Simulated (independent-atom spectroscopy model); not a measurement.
Simulated characterisation of PrTl₃

Density 11.669 g/cm³ (from a cell in the Crystallography Open Database); formula mass 754 g/mol; mass fractions Pr 18.7 %, Tl 81.3 %.

**Photon attenuation.** Mixture-rule values, computed from tabulated elemental coefficients (Elam et al. 2002): photoabsorption, coherent and incoherent scattering.

| hν (keV) | μ/ρ (cm²/g) | half-value layer (mm) | photo (%) | coherent (%) | incoherent (%) |
| --- | --- | --- | --- | --- | --- |
| 5.11 | 596.4 | 0.000996 | 98.7 | 1.3 | 0.0 |
| 8.048 | 249.5 | 0.00238 | 97.8 | 2.2 | 0.0 |
| 10 | 143.8 | 0.00413 | 96.8 | 3.2 | 0.0 |
| 59.54 | 5.916 | 0.100 | 90.7 | 7.7 | 1.7 |
| 150 | 1.763 | 0.337 | 89.1 | 5.4 | 5.5 |
| 200 | 0.8759 | 0.678 | 83.1 | 6.5 | 10.4 |
| 204 | 0.8360 | 0.711 | 82.6 | 6.6 | 10.9 |
| 209 | 0.7899 | 0.752 | 81.9 | 6.6 | 11.4 |
| 356 | 0.2581 | 2.30 | 62.5 | 7.6 | 29.9 |
| 661.7 | 0.1036 | 5.74 | 35.4 | 5.8 | 58.8 |

**X-ray optical constants.** With n = 1 − δ + iβ, δ and β are computed by summing Henke factors over the formula unit; they are rough near edges. The attenuation length counts photoabsorption alone, and no critical angle is given where β exceeds 0.3 δ.

| hν (eV) | δ | β | attenuation length (μm) | critical angle (°) |
| --- | --- | --- | --- | --- |
| 53.9 | 7.356e-02 | 1.502e-01 | 0.0122 | – |
| 91.84 | 5.603e-02 | 3.612e-02 | 0.0297 | – |
| 524.9 | 2.786e-03 | 2.399e-03 | 0.0784 | – |
| 1486.7 | 6.142e-04 | 2.315e-04 | 0.287 | – |
| 1740 | 4.593e-04 | 1.429e-04 | 0.397 | – |
| 8030 | 2.870e-05 | 3.590e-06 | 3.42 | 0.434 |
| 8470 | 2.581e-05 | 2.969e-06 | 3.92 | 0.412 |
| 12398.4 | 1.142e-05 | 7.516e-07 | 10.6 | 0.274 |
| 22162.9 | 3.913e-06 | 2.858e-07 | 15.6 | 0.160 |

The total electron density is 2.81 per Å³.

**Electron mean free paths.** Calculated: TPP-2M for λ, Dirac partial waves of free atoms for elastic scattering, and the effective attenuation length L = λ(1 − 0.738 ω), ω being the single-scattering albedo. The TPP-2M gap parameter is set to 0, which shortens the paths if the solid is an insulator. Both formulas are extrapolated above 2 keV.

TPP-2M valence count per formula unit: 18; free-electron plasmon energy 15.2 eV.

```csv
energy (eV),inelastic λ (nm),elastic (nm),transport (nm),albedo,attenuation length (nm)
100,0.583,0.259,1.20,0.328,0.442
179,0.719,0.327,1.93,0.271,0.575
300,0.950,0.440,2.25,0.297,0.742
500,1.32,0.606,2.52,0.343,0.984
566,1.43,0.649,2.69,0.348,1.07
1200,2.47,0.953,4.60,0.349,1.83
1400,2.78,1.03,5.31,0.343,2.07
3000,5.05,1.51,12.4,0.289,3.97
```

**Photoelectron survey.** Simulated without chemical shifts from Dirac-Slater cross sections, dipole angular factors and TPP-2M paths; analyser transmission is flat. The TPP-2M gap parameter is set to 0, which shortens the paths if the solid is an insulator. Listed are full shells bound by more than 14 eV, with kinetic energy above 150 eV and area above 1 % of the strongest (a doublet is listed only if both partners pass the cuts on binding and kinetic energy, and then whole if its stronger partner passes 1 %); Auger lines and the 2s levels of N, O and F are left out, and shallow levels are bands in real solids.

Conditions: photon energy 1253.6 eV, 54.7° between source and analyser.

```csv
binding energy (eV),assignment,relative intensity
22.3,Pr 5p,1.7
73.5,Tl 5p3/2,8.8
94.6,Tl 5p1/2,3.3
115.1,Pr 4d,19.4
117.8,Tl 4f7/2,100.0
122.2,Tl 4f5/2,78.1
136.0,Tl 5s,3.5
217.6,Pr 4p3/2,6.9
236.3,Pr 4p1/2,3.2
304.5,Pr 4s,2.6
385.0,Tl 4d5/2,71.4
405.7,Tl 4d3/2,47.1
609.5,Tl 4p3/2,27.6
720.5,Tl 4p1/2,7.6
846.2,Tl 4s,6.3
928.8,Pr 3d5/2,36.9
948.3,Pr 3d3/2,24.4
```
